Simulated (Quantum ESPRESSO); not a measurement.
```
CdCl2
1.0
    4.00643     0.00000     0.00000
   -2.00321     3.46967     0.00000
    0.00000     0.00000    15.90000
Cl Cd
2 1
Direct
  0.66667   0.33333   0.08355
  0.33333   0.66667   0.91645
  0.00000   0.00000   0.00000
```

The PBEsol cell relaxed from Materials Project entry mp-22881 was given a biaxial strain of +5 % in the plane, and the atoms were relaxed again, with the Coulomb interaction truncated along z.

Q: What does PBEsol (pw.x of Quantum ESPRESSO, ONCV potentials, scalar-relativistic) give for the electronic structure near the Fermi level?

A: The PBEsol gap is indirect, 3.74 eV, from M to Γ; the smallest direct gap is 3.83 eV. Another valence extremum on the path lies within 0.02 eV, too close to call. The valence-band maximum lies 8.02 eV below the vacuum level. Spin-orbit splittings are left out.

This is a model layer cut from the bulk structure; whether it is stable on its own was not checked.
